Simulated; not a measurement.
An input:

Input:
```yaml
crystal:
  lattice:
    - [2.8722485722, 0.0, 0.0]
    - [0.0, 2.8722485722, 0.0]
    - [0.0, 0.0, 3.521807219]
  atoms:
    - { symbol: Cu, position: [0.5, 0.5, 0.5] }
    - { symbol: Au, position: [0.0, 0.0, 0.0] }
kpoints:
  mp_grid: { grid: [14, 14, 12] }
hamiltonian:
  xc: r2scan
  pseudopotentials: { kind: paw }
scf:
  occupations: { method: gaussian, width: 0.1 }
relax:
  f_tol: 0.01
  max_steps: 60
  cell: { stress_tol: 0.015 }
output: { eigenvalues: true }
```

Problem. How many symmetry operations and irreducible k-points will the run report?

Solution. 16 operations, 252 of 2352 k-points.

Problem. With a cutoff of 500 eV, how many plane waves at Γ?

Solution. 733.

It took around 50 core-seconds (rough) on shared server cores.

Space group P4/mmm (L1₀ or tetragonal B2). After the relaxation, its axis ratio c/a = 1.22 departs by over 6 % from that of the usual cell of this phase: another minimum, or an error of the functional. Symmetry was held in the r²SCAN relaxation; whether a distortion lowers the energy is not shown. No spin polarisation was allowed. Scalar-relativistic: spin–orbit coupling is off unless named, which matters more the heavier the elements.

Potentials: the later of the program's two PAW sets.

The program is a plane-wave DFT code.
